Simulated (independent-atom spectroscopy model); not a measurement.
# X-ray reflectivity of MgF₂ / Rh / Pd / Al₂O₃

Simulated: specular X-ray reflectivity by Parratt recursion with Névot-Croce roughness and Henke factors; no beam divergence or background; θ is the grazing angle of incidence, not 2θ. Photon energy 8047.8 eV; layers from the top.

```
layer  density (g/cm³)  thickness (nm)  roughness of its top (nm)
 MgF₂             2.79            7.46                        0.2
   Rh            10.88            16.9                       0.18
   Pd            11.79            25.3                       0.39
Al₂O₃             3.95       substrate                       0.79
```

(θ (°), log₁₀ R): (0.070, 0.00), (0.090, 0.00), (0.110, -0.01), (0.130, -0.01), (0.150, -0.01), (0.170, -0.01), (0.190, -0.01), (0.210, -0.02), (0.230, -0.02), (0.250, -0.02), (0.270, -0.03), (0.290, -0.04), (0.310, -0.05), (0.330, -0.07), (0.350, -0.09), (0.370, -0.12), (0.390, -0.16), (0.410, -0.21), (0.430, -0.30), (0.450, -0.48), (0.470, -0.83), (0.490, -0.95), (0.510, -1.05), (0.530, -1.00), (0.550, -1.30), (0.570, -1.36), (0.590, -1.30), (0.610, -1.60), (0.630, -1.66), (0.650, -1.44), (0.670, -1.56), (0.690, -1.89), (0.710, -1.84), (0.730, -1.74), (0.750, -1.98), (0.770, -2.50), (0.790, -2.36), (0.810, -2.17), (0.830, -2.35), (0.850, -2.88), (0.870, -2.89), (0.890, -2.56), (0.910, -2.53), (0.930, -2.79), (0.950, -3.37), (0.970, -3.29), (0.990, -2.85), (1.010, -2.76), (1.030, -2.98), (1.050, -3.33), (1.070, -2.97), (1.090, -2.68), (1.110, -2.68), (1.130, -2.89), (1.150, -2.99), (1.170, -2.79), (1.190, -2.71), (1.210, -2.85), (1.230, -3.13), (1.250, -3.15)

The reflectivity stays below one half from 0.43° on. Away from its ends the grid shows 9 minima deeper than 0.02 in log₁₀ R, and log₁₀ R is -3.1 at 1.25°.
